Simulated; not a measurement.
**Th₃Mg**

Level of theory: DFT, PBEsol, scalar-relativistic, no spin polarisation; plane waves to 420 eV with PAW datasets, Γ-centred 10×10×10 mesh, 0.05 eV Gaussian smearing. The datasets are the program's generated set soft_2.

```yaml
crystal:
  lattice:
    - [-2.42616, 2.42616, 4.94733]
    - [2.42616, -2.42616, 4.94733]
    - [2.42616, 2.42616, -4.94733]
  atoms:
    - { symbol: Mg, position: [0.00000, 0.00000, 0.00000] }
    - { symbol: Th, position: [0.50000, 0.50000, 0.00000] }
    - { symbol: Th, position: [0.75000, 0.25000, 0.50000] }
    - { symbol: Th, position: [0.25000, 0.75000, 0.50000] }
```

The chain of runs began from a structure of the Materials Project database, expanded in volume; all values here are this work's own. Such entries can be computed or ordered models and not known phases.

The cell is relaxed to zero pressure at this level.

The cell has space group I4/mmm (read at 0.01 Å). In it the stress is -0.01, -0.01, 0.02, 0.00, 0.00, 0.00 GPa and the largest force component 0.000 eV/Å. Each change below starts from this cell, without further relaxation. Stress is in GPa, positive in compression, in the order xx, yy, zz, yz, xz, xy; energies are counted from the cell above and are free energies with the smearing's entropy, which match forces and stress in a metal.

**Question.** What happens when atom 3 (Th) is moved by 0.12 Å along y?

**Answer.** The energy changes by 36.9 meV per cell, and the force on it along the shift is -0.604 eV/Å (−F/u = 5.03 eV/Å²). Stress: -0.04, 0.01, 0.14, 0.06, 0.00, 0.00.
```
atom  Fx (eV/Å)      Fy      Fz
 Mg1      0.000   0.108  -0.023
 Th2      0.000   0.225   0.020
 Th3      0.000  -0.604  -0.006
 Th4      0.000   0.271   0.009
```
In a harmonic crystal the energy would rise by −½F·u = ½ × 5.03 × 0.12² eV = 36.2 meV, which matches.

**Question.** A single strain component, atoms carried along, gave the stress -0.01, 0.00, 0.03, 0.45, 0.00, 0.00. Which component, and about how large?

**Answer.** An engineering strain of -1 % in yz; the energy changes by 1.7 meV per cell.

Spin–orbit coupling, which matters for such heavy elements, is left out.

Run times: 3 timed runs behind this (PBEsol single point; inputs of 4 atoms) needed 24 to 44 s of wall time each, on 4 threads (processor not recorded). Launch command: `dft run input.yaml --threads 4 --pin off --max-ram 4096MiB --backend cpu --events-out ev --progress --plain --runs-dir out`. The program was a development build.
